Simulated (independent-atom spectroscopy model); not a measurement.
## Simulated characterisation of H₈NF₅

Density 1.526 g/cm³ (from a DFT-relaxed cell); formula mass 117 g/mol; mass fractions H 6.9 %, N 12.0 %, F 81.1 %.

**Core-loss edges.** Simulated for a thin specimen: atoms × partial cross section (first Born approximation, Dirac-Hartree-Slater continuum), single scattering, no white lines or giant resonances. Listed are K, p, d and f edges from 35 to 3200 eV; where a pair is split by more than 0.35 of the window only the lower edge is given, and overlap of windows is ignored.

Conditions: 100 keV beam, collection semi-angle 50 mrad, window 100 eV.

```
edge (eV)  assignment  relative intensity  cross section (b)
      402         N K                59.5               5080
      685         F K               100.0               1710
```

**X-ray optical constants.** Calculated from Henke scattering factors for independent atoms, n = 1 − δ + iβ; rough below about 100 eV and near edges. The attenuation length counts photoabsorption alone, and no critical angle is given where β exceeds 0.3 δ.

| hν (eV) | δ | β | attenuation length (μm) | critical angle (°) |
| --- | --- | --- | --- | --- |
| 91.84 | 2.981e-02 | 1.490e-02 | 0.0721 | – |
| 191 | 7.709e-03 | 1.459e-03 | 0.354 | 7.11 |
| 532 | 9.320e-04 | 9.172e-05 | 2.02 | 2.47 |
| 1210 | 2.260e-04 | 3.813e-05 | 2.14 | 1.22 |
| 1253.6 | 2.113e-04 | 3.355e-05 | 2.35 | 1.18 |
| 1670 | 1.206e-04 | 1.166e-05 | 5.07 | 0.890 |
| 1740 | 1.111e-04 | 1.000e-05 | 5.67 | 0.854 |
| 2293.2 | 6.374e-05 | 3.526e-06 | 12.2 | 0.647 |
| 2984.3 | 3.740e-05 | 1.285e-06 | 25.7 | 0.496 |
| 4510.8 | 1.621e-05 | 2.539e-07 | 86.2 | 0.326 |
| 6403.8 | 7.994e-06 | 6.213e-08 | 248 | 0.229 |

The total electron density is 0.471 per Å³.

**Photoelectron survey.** Simulated survey. Each area is atoms × Dirac-Hartree-Slater cross section × dipole angular factor (unpolarised light) × TPP-2M mean free path, with flat transmission and tabulated elemental binding energies, so there are no chemical shifts. The TPP-2M gap parameter is set to 0, which shortens the paths if the solid is an insulator. At this photon energy non-dipole terms are ignored and TPP-2M is extrapolated. Listed are full shells bound by more than 14 eV, with kinetic energy above 150 eV and area above 1 % of the strongest (a doublet is listed only if both partners pass the cuts on binding and kinetic energy, and then whole if its stronger partner passes 1 %); Auger lines and the 2s levels of N, O and F are left out, and shallow levels are bands in real solids.

Conditions: photon energy 9251.7 eV, 54.7° between source and analyser.

Peaks as binding energy (eV) (assignment, relative intensity): 401.6 (N 1s, 7.0), 685.4 (F 1s, 100.0).

**Electron mean free paths.** Calculated: TPP-2M for λ, Dirac partial waves of free atoms for elastic scattering, and the effective attenuation length L = λ(1 − 0.738 ω), ω being the single-scattering albedo. The TPP-2M gap parameter is set to 0, which shortens the paths if the solid is an insulator. Both formulas are extrapolated above 2 keV.

TPP-2M valence count per formula unit: 48; free-electron plasmon energy 22.8 eV.

| energy (eV) | inelastic λ (nm) | elastic (nm) | transport (nm) | albedo | attenuation length (nm) |
| --- | --- | --- | --- | --- | --- |
| 100 | 0.720 | 0.747 | 1.23 | 0.369 | 0.524 |
| 200 | 0.962 | 1.20 | 2.84 | 0.253 | 0.782 |
| 1000 | 2.91 | 3.73 | 30.1 | 0.088 | 2.72 |
| 1080 | 3.09 | 3.97 | 34.2 | 0.083 | 2.90 |
| 1200 | 3.35 | 4.32 | 40.6 | 0.076 | 3.16 |
| 2300 | 5.67 | 7.40 | 121 | 0.045 | 5.48 |
| 3000 | 7.06 | 9.32 | 190 | 0.036 | 6.87 |
| 8000 | 16.2 | 22.9 | 1080 | 0.015 | 16.0 |
